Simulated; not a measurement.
## Sb$_{2}$AsS$_{2}$ in the program, settings compared

Input:

```yaml
crystal:
  lattice:
    - [-0.04976487, 3.9332742, 0.09292763]
    - [5.40386417, -2.03420198, 0.02217009]
    - [-0.21632497, 1.70206826, -10.72209096]
  atoms:
    - { symbol: Sb, position: [0.836874, 0.740842, 0.813154] }
    - { symbol: Sb, position: [0.078959, 0.25018, 0.168729] }
    - { symbol: Sb, position: [0.819583, 0.213106, 0.575764] }
    - { symbol: Sb, position: [0.233168, 0.691764, 0.382979] }
    - { symbol: As, position: [0.295519, 0.747953, 0.986956] }
    - { symbol: As, position: [0.544314, 0.221742, 0.022797] }
    - { symbol: S, position: [0.218189, 0.203895, 0.792571] }
    - { symbol: S, position: [0.886058, 0.844728, 0.257978] }
    - { symbol: S, position: [0.600926, 0.801477, 0.610183] }
    - { symbol: S, position: [0.454088, 0.305488, 0.413924] }
kpoints:
  mp_grid: { grid: [5, 4, 2], shift: [0.5, 0.0, 0.5] }
magnetization:
  spin_polarized: false
scf:
  occupations: { method: fermi_dirac }
hamiltonian:
  pseudopotentials: { kind: paw }
  xc: r2scan
basis:
  ecutwfc: 500
output:
  forces: true
  stress: true
  eigenvalues: true
```

The command:

```bash
dft run input.yaml --threads 1 --pin off --max-ram 2560MiB --backend cpu --events-out ev --progress --plain --runs-dir out
```

Origin of the cell: a known structure type with other elements, at an estimated volume, so it need not be a known compound.

The smearing width isn't typed, so it takes its default of 0.1 eV.

Output of this run (shortened):

```
Pseudopotentials: kind: paw
Pseudopotential: Sb, paw, valence charge 15, recommended cutoff 500 eV (meta_gga), Sb.paw
Pseudopotential: As, paw, valence charge 15, recommended cutoff 500 eV (meta_gga), As.paw
Pseudopotential: S, paw, valence charge 6, recommended cutoff 500 eV (meta_gga), S.paw
Functional definition: r2SCAN
  exchange = r2scan_x(k0 = k0, k1 = k1, a1 = a1)
  correlation = r2scan_c
Crystal: 10 atoms, lattice volume = 227.608 Å³
Basis set: ecut = 500 eV, 5775 PW (Γ), exchange–correlation on 120×180×320 points (64 copies of the dense FFT grid, shifted against one another)
Bands: 69, of which v1, the nominal top of the filled ones, is band 57 counted from 1 (56 counted from 0)
Symmetry: 1 space group operations
[… 11 lines left out …]
Initial density: superposition of atomic densities (neutral atoms: chi_scale 0, normalization atom), corrected by the library's trained network
Functional: x = r2scan, c = r2scan; τ floored in thin density (d = 2e-4 eV/Å³)
SCF iter   1: F=—  HF=-39347.374164 eV  Δρ=5.98e-3  dr2=1.99e-1  dr2_τ=3.85e-2  defer=4
SCF iter   2: F=—  HF=-39347.453969 eV  Δρ=3.31e-3  dr2=2.64e-2  dr2_τ=8.73e-4  defer=25
SCF iter   3: F=—  HF=-39347.454478 eV  Δρ=1.85e-3  dr2=7.03e-3  dr2_τ=1.35e-4  defer=25
SCF iter   4: F=—  HF=-39347.455414 eV  Δρ=3.39e-4  dr2=7.34e-4  dr2_τ=3.74e-5  defer=25
SCF iter   5: F=—  HF=-39347.455394 eV  Δρ=1.25e-4  dr2=4.84e-5  dr2_τ=1.49e-6  defer=25
SCF iter   6: F=—  HF=-39347.455437 eV  Δρ=4.57e-5  dr2=8.43e-6  dr2_τ=3.65e-7  defer=25
SCF iter   7: F=—  HF=-39347.455439 eV  Δρ=1.52e-5  dr2=1.06e-6  dr2_τ=3.12e-8  defer=25
SCF iter   8: F=—  HF=-39347.455440 eV  Δρ=4.68e-6  dr2=1.15e-7  dr2_τ=3.13e-9  defer=25
SCF iter   9: F=-39347.455440 eV  HF=-39347.455440 eV  Δρ=1.77e-6  dr2=7.48e-9  dr2_τ=2.19e-10
SCF 1 converged in 9 iterations: F = -39347.455440 eV  dr2 = 7.48e-9
SCF converged after 9 iterations
Free energy (F): -39347.455440 eV
Harris-Foulkes:  -39347.455440 eV  (|F-HF|=4.05e-9)
Internal energy: -39347.415431 eV  (E = F + TS)
E sigma→0 (E₀):  -39347.435435 eV
Entropy (-TS):   -0.040009 eV (-4.001 meV/atom)
Fermi energy:    9.708635 eV
--- Per-component energies (eV) ---
  E_band       = -1201.275751
  E_kinetic    = 1464.294933
  E_local      = -11099.580985  (includes V_loc(G=0)·N_el)
  E_nonlocal   = 225.855906
  E_hartree    = 5357.392240
  E_xc         = -1027.444195
  E_vxc        = -961.265822  (∫ρ·V_xc dr)
  E_paw        = -24537.066112  (= ΣΔE_a)
  E_vpaw       = -1599.498074  (= ΣTr[D̂ρ^β])
  E_aug_tail   = -0.000010  (compensation charges beyond the density's cutoff)
  E_vtau       = 54.136366  (kinetic-family band-sum trace: ∫τ·v_τ [+ j·A + Jᵃ·Aᵃ] dr)
  E_ewald      = -9729.537474
  E_core_change = -1.329735  (= ΣΔE_core)
  E_smearing   = -0.040009  (= −TS)
  Σ components = -39347.455440   (vs F -39347.455440, Δ=0.00e0)
--- Forces (eV/Å), atoms counted from 1 ---
  atom   1  Sb     0.507537     0.912275    -0.672104
[… 4 lines left out …]
  atom   6  As    -1.200634     3.283041     3.439455
  atom   7  S     -0.371554    -0.294813     0.499590
  atom   8  S     -0.689504    -1.502019     0.704511
  atom   9  S     -1.794254    -0.455363     1.140811
  atom  10  S     -0.870424     0.211093     0.035395
  max |Σ_I F_I| component: 1.80e-5 eV/Å
--- Stress (GPa, compression-positive) ---
        5.788899      -1.522435      -0.034311
       -1.522434       8.752406       0.122369
       -0.034310       0.122369       9.647125
  P = ⅓ Tr σ = 8.0628 GPa (80.628 kbar)
```

The same input was run again with these changes:

1. `total_charge` default → -1; `scf.convergence.dr2_threshold` default → 1.0e-09
2. `scf.algorithm` default → direct_min; `scf.occupations.method` fermi_dirac → tetrahedron; `scf.eigensolver.kind` default → davidson; `basis.precision` default → f64
3. `scf.convergence.dr2_threshold` default → 1.0e-05; `basis.ecutwfc` 500 → "25.7 Ry"
4. `kpoints.mp_grid.grid` [5, 4, 2] → [5, 3, 3]; `scf.max_iter` default → 100

```
 run            end  SCF iterations  P (GPa)  max force component (eV/Å)  moment (μB)  ΔE(σ→0) (meV/atom)
base      converged               9     8.06                       3.439            –                   0
   1      converged              14        –                       3.336            –                   –
   2  input refused               0        –                           –            –                   –
   3      converged               6     8.09                       3.443            –                4.64
   4      converged              10     8.06                       3.467            –               -0.89
```

Energies are compared only where functional, datasets, charge and starting cell are the same.

Not properties of the system: run 3 (too coarse or loose: `scf.convergence.dr2_threshold` = 1.0e-05, `basis.ecutwfc` = "25.7 Ry").

Caveats of the base run: no spin-orbit coupling, though heavy elements are present; the k mesh is coarse if the cell is a metal.

Run 1: charged cell with a uniform background, whose pressure depends on convention; no moments, though an odd count or open d shells may carry them.
Run 3: the SCF threshold is loose for forces; the cutoff lies below the datasets' advice.

Time of the base run: 28 s on 1 thread of AMD EPYC 9R45 96-Core Processor (Zen 5), with other jobs on the host, peak memory 0.98 GiB, from the program's own first density.
